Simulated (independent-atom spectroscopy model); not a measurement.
## Na₃GeTe₃: ion backscattering

Material: Na₃GeTe₃, density 3.797 g/cm³ (from a DFT-relaxed cell). Simulated ion backscattering from a thin film (Rutherford cross sections with L'Ecuyer screening, mean atomic weights, no energy loss or resonances); ideal resolution, and atoms about as light as the ion give no peak.

Conditions: 2 MeV ⁷Li ions, scattering angle 150°.

```
energy (keV)  assignment  relative intensity  kinematic factor  cross section (b/sr)
         615          Na                 3.8            0.3077                 0.341
        1393          Ge                12.6            0.6965                  3.35
        1629          Te               100.0            0.8143                  8.87
```

Q: How do the shares of the listed intensity compare with the atomic fractions?

A: Te: 85.9 % of the intensity, 42.9 % of the atoms; Ge: 10.8 % of the intensity, 14.3 % of the atoms; Na: 3.3 % of the intensity, 42.9 % of the atoms. The Rutherford cross section grows roughly as Z².
